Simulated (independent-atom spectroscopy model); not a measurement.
Simulated: specular X-ray reflectivity by Parratt recursion with Névot-Croce roughness and Henke factors; no beam divergence or background; θ is the grazing angle of incidence, not 2θ. Photon energy 10000 eV (λ = 1.2398 Å).

Question: A film of Rh lies on GaAs (density 5.32 g/cm³, roughness 0.4 nm). What thickness, density and surface roughness give this curve?

| θ (°) | log₁₀ R |
| --- | --- |
| 0.08 | -0.01 |
| 0.11 | -0.02 |
| 0.14 | -0.02 |
| 0.17 | -0.03 |
| 0.2 | -0.03 |
| 0.23 | -0.04 |
| 0.26 | -0.05 |
| 0.29 | -0.07 |
| 0.32 | -0.09 |
| 0.35 | -0.17 |
| 0.38 | -0.63 |
| 0.41 | -0.80 |
| 0.44 | -1.05 |
| 0.47 | -1.79 |
| 0.5 | -1.33 |
| 0.53 | -1.48 |
| 0.56 | -2.25 |
| 0.59 | -2.08 |
| 0.62 | -1.80 |
| 0.65 | -2.04 |
| 0.68 | -2.86 |
| 0.71 | -2.58 |
| 0.74 | -2.24 |
| 0.77 | -2.39 |
| 0.8 | -3.08 |
| 0.83 | -3.27 |
| 0.86 | -2.69 |
| 0.89 | -2.67 |
| 0.92 | -3.11 |
| 0.95 | -4.17 |
| 0.98 | -3.26 |
| 1.01 | -3.00 |
| 1.04 | -3.18 |
| 1.07 | -3.96 |
| 1.1 | -4.15 |
| 1.13 | -3.44 |
| 1.16 | -3.37 |
| 1.19 | -3.74 |
| 1.22 | -5.21 |
| 1.25 | -4.12 |
| 1.28 | -3.71 |
| 1.31 | -3.78 |
| 1.34 | -4.34 |
| 1.37 | -5.81 |
| 1.4 | -4.25 |
| 1.43 | -4.01 |
| 1.46 | -4.21 |
| 1.49 | -5.02 |
| 1.52 | -5.26 |
| 1.55 | -4.45 |
| 1.58 | -4.35 |
| 1.61 | -4.65 |
| 1.64 | -5.71 |
| 1.67 | -5.21 |
| 1.7 | -4.70 |
| 1.73 | -4.70 |
| 1.76 | -5.10 |
| 1.79 | -6.04 |
| 1.82 | -5.30 |
| 1.85 | -4.98 |

Answer: The curve was made with thickness 24.3 nm, density 11.04 g/cm³ and roughness 0.63 nm. In a fit the fringe spacing fixes the thickness, the fringe contrast, and the critical angle where the film's is the higher one, the density, and the decay at high angle the roughness. Three successive clear minima on this grid, from 1.52° to 1.79°, give λ/(2Δsin θ) ≈ 26 nm without a refraction correction.
